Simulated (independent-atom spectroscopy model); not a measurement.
Electron backscattering and penetration of Dy₂Ni₇

Material: Dy₂Ni₇, density 10.111 g/cm³ (from a DFT-relaxed cell). Simulated by single-scattering Monte Carlo in a thick homogeneous target (6000 tracks per energy, so values carry statistical noise): Dirac partial-wave elastic cross sections of free atoms and continuous slowing down by the Joy-Luo formula, without straggling or secondary electrons. Tracks are followed down to 3 % of the beam energy or 100 eV, whichever is larger.

Beam tilt 0° from the normal.

```tsv
beam (keV)	backscatter coefficient	mean exit energy / beam energy	depth holding 99 % of tracks (nm)	median deposition depth (nm)	radius holding 90 % of exits (nm)
2	0.35	0.70	29	8.2	13
10	0.36	0.72	300	88	160
50	0.38	0.73	4000	1200	2300
```

Run: 1.9 s of CPU time on 1 thread of Intel(R) Xeon(R) Processor @ 2.60GHz (shared host), peak memory 0.87 GiB.
